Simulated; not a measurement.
MgSiN2 in space group Pna2_1 (No. 33; N on 4a, N on 4a, Si on 4a, Mg on 4a) under volume change, LDA (plane waves, PAW), shape and atoms relaxed at each volume.

```csv
V (Å³/atom),E − E(relaxed) (meV/atom),P (GPa),gap on the k-mesh (eV)
9.449,57.2,21.09,5.12
9.760,24.1,13.05,4.93
10.072,5.7,6.05,4.64
10.383,0.0,0.00,4.36
10.695,5.2,-5.22,4.09
11.006,19.8,-9.72,3.83
11.318,42.6,-13.59,3.58
```

**Question.** What does a third-order Birch–Murnaghan fit give for V₀, B₀ and B′?

**Answer.** V₀ = 10.38 Å³/atom, B₀ = 187 GPa, B′ = 3.8.

**Question.** Fit one straight line to the gap against ln V over all seven volumes. What average response to pressure does it give, with B₀ from the fit above?

**Answer.** dE_g/d ln V ≈ -8.8 eV, so dE_g/dP = −(dE_g/d ln V)/B₀ ≈ 47 meV/GPa (for the gap sampled on this mesh; an average over the whole range, since the gap rises more slowly at the strongest compression).

The LDA relaxation kept the symmetry of its start.

Potentials: the later of the program's two PAW sets.
